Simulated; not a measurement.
**SrC₂N₂O₂: ⁸⁷Sr NMR of the central transition**

Cell: a diffraction structure from the COD, ions relaxed with PBE at fixed cell.

Space group R3c:H (No. 161); a = 11.8620, c = 12.6980 Å, γ = 120.00°.

```csv
site,Wyckoff,site symmetry,x,y,z
Sr,18b,1,0.0050,0.6483,0.6206
C7,18b,1,0.9773,0.8785,0.7627
C13,18b,1,0.9571,0.8726,0.5028
N19,18b,1,0.0449,0.1317,0.5044
N25,18b,1,0.1020,0.9762,0.7617
O31,18b,1,0.9121,0.7485,0.4970
O37,18b,1,0.5748,0.8599,0.4341
```

One atom of each set is listed; the run and its k-mesh use a cell of 42 atoms with edges of 8.05, 8.05, 8.05 Å.

Method: Kohn–Sham DFT, r2SCAN, plane waves and PAW, scalar-relativistic, 500 eV cutoff, Γ-centred 3×3×3 k-points, Fermi–Dirac smearing 0.02 eV.

⁸⁷Sr has I = 9/2 and Q = 305.0 mb (Pyykkö 2018); at 18.8 T its Larmor frequency is ν₀ = 34.8 MHz. Only the quadrupole interaction is simulated: positions count from each site's isotropic chemical shift, and shift anisotropy, dipolar and J coupling are left out.

**Question.** Simulate the second-order pattern (static powder, Gaussian broadening 40 kHz) of site Sr (5 O at 2.53–2.79 Å, 2 N at 2.58–2.59 Å; also 1 O at 3.09 Å).

**Answer.** The calculation gives C_Q = -60.0 MHz and η = 0.54, so ν_Q = 2.50 MHz and the centre of gravity lies at -4539 ppm (-158 kHz).

```tsv
offset (kHz)	height
-812.6	0
-780.2	1
-747.9	12
-715.5	33
-683.2	38
-650.8	39
-618.5	40
-586.1	41
-553.8	43
-521.4	44
-489.1	46
-456.7	48
-424.4	51
-392.0	54
-359.7	57
-327.3	61
-295.0	67
-262.6	77
-230.3	94
-197.9	91
-165.6	77
-133.2	71
-100.9	68
-68.5	67
-36.2	66
-3.8	67
28.5	63
60.9	58
93.2	63
125.6	76
157.9	100
190.3	76
222.6	48
255.0	41
287.3	38
319.7	35
352.0	30
384.4	11
416.7	1
449.1	0
```

The largest force is 0.5 eV/Å, so the atoms aren't at the calculated equilibrium and relaxing them would move these values. Without spin–orbit coupling (the program notes it for Sr) the gradients can shift by some per cent, and by up to a factor of two, as the program warns.

The run behind this (42 atoms in its input) took 2.2 min on one thread of Intel Xeon Platinum 8375C (Ice Lake). Launch command: `dft run input.yaml --threads 1 --pin off --max-ram 3072MiB --backend cpu --events-out ev --progress --plain --runs-dir out`. The host was shared, so the time is rough. The program was a development build.
